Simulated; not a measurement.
The end point of a relaxation of Ti. Space group P6₃/mmc (No. 194), hcp (Mg type). Method: r2SCAN (plane waves to 500 eV, PAW, scalar-relativistic).

```xyz
2
Lattice="2.9360 0.0000 0.0000 -1.4680 2.5426 0.0000 0.0000 0.0000 4.6362" Properties=species:S:1:pos:R:3 pbc="T T T"
Ti     0.0000     1.6951     1.1591
Ti     1.4680     0.8475     3.4772
```

| Quantity | Result |
|---|---|
| Volume per atom | 17.30 Å³ |
| Density | 4.59 g/cm³ |
| Band gap | zero (metallic) |
| Density of states at the Fermi level | about 0.85 states/eV/atom (0.05 eV Fermi–Dirac broadening, 18×18×10 k-mesh) |
| Shortest distances | Ti–Ti 2.87 Å |
| k-mesh | 18×18×10 |

No spin polarisation in the result.

The disturbed start had only inversion symmetry (P-1), so the run was free to leave bcc.

It was reached from a disturbed copy of a Im-3m (No. 229) cell (bcc (W type)), against which it lies -0.14 eV/atom.
